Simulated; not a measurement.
Starting cell, CaGaGeH (space group P3m1):

```
CELL_PARAMETERS angstrom
      4.10178     0.00000     0.00000
     -2.05089     3.55225     0.00000
      0.00000     0.00000     4.65464
ATOMIC_POSITIONS crystal
  Ca 0.33333 0.66667 0.99699
  Ga 0.00000 0.00000 0.56266
  Ge 0.66667 0.33333 0.42358
  H  0.00000 0.00000 0.93557
```

Scan: atom 3 (Ge, nearest neighbour Ga at 2.455 Å; its periodic images, 4.1 Å or more away, move with it) is displaced along Cartesian [110], direction (0.707, 0.707, 0.000) in Cartesian axes, by s. The other atoms stay.

Method: PBEsol (plane waves to 420 eV, PAW, scalar-relativistic). k mesh 8×8×6 (Γ-centred), Fermi-Dirac smearing 0.05 eV. The energy includes the smearing's −TS. CaGaGeH was relaxed with its symmetry unable to fall. ΔE is measured from the undisplaced structure.

| s (Å) | ΔE (meV/cell) |
|---|---|
| -0.250 | 345 |
| -0.200 | withheld |
| -0.150 | 118 |
| -0.100 | 51 |
| -0.050 | 12 |
| 0.000 | 0 |
| 0.050 | 12 |
| 0.100 | 47 |
| 0.150 | 103 |
| 0.200 | 180 |
| 0.250 | 277 |

Problem. Fit a polynomial form (powers 2, 3, 4) to the given rows and predict ΔE at s = -0.200.

Solution. Least squares on the 10 given rows: ΔE = (4873)·s² + (-2179)·s³ + (1646)·s⁴, in meV/cell with s in Å; root-mean-square residual 0.2 meV/cell. At -0.200 the fit gives 215 meV/cell; the calculation gives 215 meV/cell, the same to the digits shown. The quadratic term alone would give 195 meV/cell.

(A displaced cell: forces are minus the slopes of the energy, force constants its curvatures, and phonons follow from these.)
